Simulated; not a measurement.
GaSiSnN:
```yaml
crystal:
  lattice:
    - [1.88285, 1.08706, 6.14372]
    - [-1.88285, 1.08706, 6.14372]
    - [0.00000, -2.17413, 6.14372]
  atoms:
    - { symbol: Ga, position: [0.01075, 0.01075, 0.01075] }
    - { symbol: N, position: [0.11950, 0.11950, 0.11950] }
    - { symbol: Sn, position: [0.48974, 0.48974, 0.48974] }
    - { symbol: Si, position: [0.63004, 0.63004, 0.63004] }
```

Relaxed with r²SCAN. Special points in fractions of this cell's reciprocal vectors: Γ (0.000, 0.000, 0.000); T (0.500, 0.500, 0.500); H2 (0.812, 0.188, 0.500); H0 (0.500, -0.188, 0.188); L (0.500, 0.000, 0.000); S0 (0.344, -0.344, 0.000); S2 (0.656, 0.000, 0.344); F (0.500, 0.000, 0.500).

Task: List the band energies nearest the Fermi level at these points for r²SCAN in a plane-wave PAW code.

Result: In eV from the Fermi level; about four levels below and three above (degenerate sets whole), none deeper than 8.9 eV; points with the same levels are listed once.

```
k                     below                above
--  -----------------------  -------------------
Γ   -3.53 -3.53 -2.77 -1.38  1.22 1.22 4.23 4.23
T   -4.60 -3.51 -3.51 -0.59       0.97 0.97 2.92
H2  -5.59 -3.92 -3.33 -2.37       1.64 2.31 2.75
L   -4.61 -4.51 -3.90 -0.94       0.76 2.64 3.15
S0  -5.69 -3.87 -3.47 -2.40       1.71 2.26 3.06
F   -3.77 -1.92 -0.62 -0.47       1.67 2.64 4.63
```

Space group R3m. The start of the workflow was typed in or built on a structure type; neither database checked (COD, Materials Project) lists it. Whether it is the stable phase at ambient conditions was not checked. The r²SCAN relaxation kept the symmetry of its start; its stability against distortions is not shown here. Its formation energy is positive at this level, so the cell may be metastable or incomplete. Spin–orbit coupling is left out wherever it is not named.

Potentials: the earlier of the program's two PAW sets. The files were generated under PBE; for other functionals the program regenerates the frozen cores, and for LDA and PBEsol the local potential too.
